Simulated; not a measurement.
**Calculated with an electronic-structure code: CaMg₂Bi₂, vacancy hop by nudged elastic band**

Input:

```yaml
crystal:
  lattice:
    - [9.39387382, 1.05e-06, 0.0]
    - [-4.696936, 8.1353339, 0.0]
    - [0.0, 0.0, 7.60801]
  atoms:
    - { symbol: Ca, position: [-0.0017454, -0.00096078, -2.027e-05] }
    - { symbol: Mg, position: [0.16586605, 0.33019084, 0.62247802] }
    - { symbol: Mg, position: [0.33143018, 0.16638103, 0.37153384] }
    - { symbol: Bi, position: [0.16578763, 0.33193352, 0.24588112] }
    - { symbol: Bi, position: [0.33627553, 0.17025525, 0.75544139] }
    - { symbol: Ca, position: [-0.00267631, 0.50105448, 0.00283448] }
    - { symbol: Mg, position: [0.16884337, 0.83333617, 0.63473148] }
    - { symbol: Mg, position: [0.33143795, 0.66605579, 0.37275891] }
    - { symbol: Bi, position: [0.16802668, 0.83437618, 0.2387498] }
    - { symbol: Bi, position: [0.33328566, 0.66821965, 0.75651597] }
    - { symbol: Ca, position: [0.49926431, -0.00112608, -0.00120227] }
    - { symbol: Mg, position: [0.83311334, 0.16723804, 0.37265263] }
    - { symbol: Bi, position: [0.67275023, 0.33836779, 0.23907778] }
    - { symbol: Bi, position: [0.83708707, 0.17131158, 0.75639303] }
    - { symbol: Ca, position: [0.49639838, 0.49717338, -0.00365041] }
    - { symbol: Mg, position: [0.66553556, 0.83635415, 0.63139695] }
    - { symbol: Mg, position: [0.83216865, 0.66738725, 0.37028215] }
    - { symbol: Bi, position: [0.67123385, 0.83253827, 0.24423983] }
    - { symbol: Bi, position: [0.83387839, 0.66993166, 0.75873358] }
kpoints:
  mp_grid: { grid: [2, 2, 2] }
magnetization:
  spin_polarized: false
scf:
  occupations: { method: gaussian, width: 0.1 }
hamiltonian:
  pseudopotentials: { kind: paw }
  xc: pbe
basis:
  ecutwfc: 420
neb:
  images: 3
  relax_end_points: true
  climbing: true
  f_tol: 0.1
  max_iterations: 40
  order_check: false
  final_atoms:
    - { symbol: Ca, position: [-0.0017454, -0.00096078, -2.027e-05] }
    - { symbol: Mg, position: [0.16586605, 0.33019084, 0.62247802] }
    - { symbol: Mg, position: [0.33143018, 0.16638103, 0.37153384] }
    - { symbol: Bi, position: [0.16578763, 0.33193352, 0.24588112] }
    - { symbol: Bi, position: [0.33627553, 0.17025525, 0.75544139] }
    - { symbol: Ca, position: [-0.00267631, 0.50105448, 0.00283448] }
    - { symbol: Mg, position: [0.16884337, 0.83333617, 0.63473148] }
    - { symbol: Mg, position: [0.33143795, 0.66605579, 0.37275891] }
    - { symbol: Bi, position: [0.16802668, 0.83437618, 0.2387498] }
    - { symbol: Bi, position: [0.33328566, 0.66821965, 0.75651597] }
    - { symbol: Ca, position: [0.49926431, -0.00112608, -0.00120227] }
    - { symbol: Mg, position: [0.66744394, 0.33325695, 0.6323103] }
    - { symbol: Bi, position: [0.67275023, 0.33836779, 0.23907778] }
    - { symbol: Bi, position: [0.83708707, 0.17131158, 0.75639303] }
    - { symbol: Ca, position: [0.49639838, 0.49717338, -0.00365041] }
    - { symbol: Mg, position: [0.66553556, 0.83635415, 0.63139695] }
    - { symbol: Mg, position: [0.83216865, 0.66738725, 0.37028215] }
    - { symbol: Bi, position: [0.67123385, 0.83253827, 0.24423983] }
    - { symbol: Bi, position: [0.83387839, 0.66993166, 0.75873358] }
```

Run with:

```bash
dft run input.yaml --threads 4 --pin off --max-ram 8192MiB --backend cpu --events-out ev --progress --plain --runs-dir out
```

Origin of the cell: a database entry, scaled a little.

The cell is 2×2×1 cells of CaMg2Bi2 with one Mg taken out; atom 12 (Mg) hops into the empty site, 3.34 Å away before the end points are relaxed. All atoms were shaken by about 0.02 Å first.

Output (shortened):

```
SCF iter   1: F=—  HF=-119915.243126 eV  Δρ=2.23e-3  dr2=1.29e-1  defer=14
SCF iter   2: F=—  HF=-119915.233069 eV  Δρ=1.02e-3  dr2=2.77e-2  defer=25
SCF iter   3: F=—  HF=-119915.230343 eV  Δρ=7.32e-4  dr2=1.38e-2  defer=25
[… 4 lines left out …]
SCF iter   8: F=—  HF=-119915.228242 eV  Δρ=9.95e-6  dr2=1.35e-6  defer=24
SCF iter   9: F=—  HF=-119915.228242 eV  Δρ=4.00e-6  dr2=1.85e-7  defer=24
SCF iter  10: F=-119915.228242 eV  HF=-119915.228242 eV  Δρ=1.49e-6  dr2=2.06e-8
NEB iter   1: max|band force component| = 2.507e0 eV/Å  barrier→ = 1.3271 eV  barrier← = 1.3271 eV  Δτ_max = 0.2000 Å  (48 SCF iters)
NEB iter   2: max|band force component| = 6.225e-1 eV/Å  barrier→ = 0.6022 eV  barrier← = 0.6022 eV  Δτ_max = 0.0820 Å  (24 SCF iters)
NEB iter   3: max|band force component| = 2.257e-1 eV/Å  barrier→ = 0.5051 eV  barrier← = 0.5051 eV  CI = image 2  Δτ_max = 0.0503 Å  (24 SCF iters)
NEB iter   4: max|band force component| = 2.414e-2 eV/Å  barrier→ = 0.4889 eV  barrier← = 0.4889 eV  CI = image 2  Δτ_max = 0.0000 Å  (23 SCF iters)
--- NEB band (5 images, 4 band iterations, 119 SCF iterations, 60 more in tests of the images' electronic states and relaxations of end points) ---
  forward barrier  = 0.488917 eV
  backward barrier = 0.488863 eV
  lagrangian_above_aufbau_ev (what the smearing adds, to first order; not taken off the barriers): saddle image -0.020696 eV, end points -0.036851 and -0.034041 eV
  climbing image's point = of an order that was not read
  energies are F+E_penalty+E_count in eV, relative to image 0
  image     s (Å)  Δ vs image 0  max|band force component| (eV/Å)
      0    0.0000      0.000000                                 —
      1    0.8423      0.214234                          1.207e-2
  *   2    1.6845      0.488917                          2.414e-2
      3    2.5277      0.213644                          1.186e-2
      4    3.3709      0.000054                                 —
```

The converged band:

```tsv
image	path over all atoms (Å)	ΔF (eV)	Mg x	y	z (Å)
0	0.00	0.000	6.93	1.43	2.87
1	0.84	0.214	6.46	1.70	3.30
2	1.68	0.489	5.87	2.04	3.80
3	2.53	0.214	5.28	2.38	4.30
4	3.37	0.000	4.81	2.65	4.73
```

Highest image (2), forces in eV/Å:

```xyz
19
Lattice="9.394 0.000 0.000 -4.697 8.135 0.000 0.000 0.000 7.608" Properties=species:S:1:pos:R:3:forces:R:3 pbc="T T T" image=2
Ca    0.147   -0.080   -0.025    0.005   -0.003   -0.001
Mg   -0.036    2.591    4.801   -0.011   -0.003    0.001
Mg    2.384    1.488    2.806    0.010    0.003   -0.001
Bi   -0.182    2.594    1.876    0.004    0.003   -0.002
Bi    2.530    1.485    5.730   -0.004   -0.003    0.001
Ca   -2.275    4.202   -0.001    0.011    0.018    0.000
Mg   -2.427    6.830    4.834    0.003   -0.002    0.000
Mg    0.077    5.384    2.773   -0.003    0.002    0.000
Bi   -2.361    6.792    1.905    0.004   -0.003   -0.002
Bi    0.011    5.422    5.702   -0.004    0.002    0.003
Ca    4.622   -0.123   -0.001   -0.010   -0.018    0.000
Mg    5.870    2.039    3.803    0.000    0.000    0.000
Bi    4.654    2.742    1.435   -0.023    0.013   -0.020
Bi    7.087    1.337    6.171    0.024   -0.014    0.021
Ca    2.200    4.158    0.023   -0.006    0.003    0.001
Mg    2.440    6.879    4.801   -0.003    0.010    0.001
Mg    4.604    5.335    2.806    0.003   -0.010   -0.001
Bi    2.364    7.004    1.877    0.000   -0.005   -0.002
Bi    4.681    5.210    5.731    0.001    0.005    0.001
```

Barrier of this path: 0.49 eV forwards, 0.49 eV backwards, after 4 band iterations.

Caveats: no spin-orbit coupling, though heavy elements are present; the k mesh is coarse if the cell is a metal; a small cell with a neutral vacancy and no spin, whose shape can make like sites unlike; the cell is held at a rescaled volume, and strain moves barriers; the hop was drawn among near neighbours and need not be the easiest path; few images and a loose tolerance, and neither the top nor the ends were tested for their order.

It ran for 4.6 min on 4 threads of Arm Neoverse V1, with other jobs on the host, peak memory 3.1 GiB, from the program's own first density.
